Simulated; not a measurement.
Zr (bcc (W type), space group No. 229) at seven volumes, DFT-LDA with PAW potentials, scaled uniformly. One row is withheld.

| V (Å³/atom) | P (GPa) |
|---|---|
| 19.210 | 10.38 |
| 19.843 | ? |
| 20.477 | 3.04 |
| 21.110 | 0.00 |
| 21.743 | -2.74 |
| 22.377 | -5.18 |
| 23.010 | -7.36 |

Fit the shown pressures and predict the withheld one.

P = (3/2)B₀(x^(7/2) − x^(5/2))[1 + (3/4)(B′ − 4)(x − 1)] with x = (V₀/V)^(2/3). Least squares on the six rows gives V₀ = 21.108 Å³/atom, B₀ = 96.6 GPa, B′ = 2.85. At V = 19.843, x = 1.0421 and P = 6.51 GPa. The run itself gave 6.45 GPa.

Space group Im-3m (bcc (W type)). This is a known high-temperature phase of the composition, computed here at zero pressure and temperature. The LDA relaxation kept the symmetry of its start. At this level the phase is dynamically unstable (imaginary phonons). The run is not spin-polarised.

Potentials: the earlier of the program's two PAW sets. The files were generated under PBE; for other functionals the program regenerates the frozen cores, and for LDA and PBEsol the local potential too.
